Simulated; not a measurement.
# A decomposition energy, worked out: Be2Br3

Theory: DFT PBE, scalar-relativistic, plane waves, PAW. All cells share a 420 eV cutoff and Γ-centred k meshes spaced at most about 0.3 Å⁻¹ (about 0.25 or finer for metals, 2π included). No spin polarisation.

Formation energies are uncorrected and refer to the elements' standard structures at the same level. The references include crystalline Br.

Temperature and zero-point effects are left out. Weakly bound directions are ill-defined at this level, which has no dispersion term (Be2Br3 Cm, BeBr2 Ibam). In Be2Br3 Cm an odd number of electrons in the primitive cell allows no gap without spin; a larger cell or a magnetic state could open one. The reference form of Br is held partly by dispersion forces, which this level lacks.

A trial structure of Be2Br3 (reached from: B2Pt3 type (Cm); relaxed: space group Cm (No. 8), a = 10.838 Å, b = 3.546 Å, c = 9.023 Å, β = 97.5°) has a formation energy of -0.528 eV/atom. At its composition the lowest mixture among the elements and 1 reference phase computed alike (others may be missing) consists of these:

```
       phase             source  ΔE_f (eV/atom)
  Be (solid)            element           0.000
BeBr2 (Ibam)  Materials Project          -1.043
```

Q: Write the balanced decomposition and find its energy per atom, per formula unit and per mole of formula units.

A: Balancing Be and Br gives 2 Be2Br3 → Be + 3 BeBr2. The left side holds 10 atoms, and the products take 1/10 (Be) and 9/10 (BeBr2) of them. The mixture therefore lies at 1/10 × (0.000) + 9/10 × (-1.043) = -0.939 eV/atom. The reaction energy is -0.939 − (-0.528) = -0.411 eV/atom. Times 5 atoms that is -2.055 eV per Be2Br3, and times 96.485 it is -198 kJ per mole of Be2Br3. Decomposition is downhill, so the trial structure is unstable against this mixture.
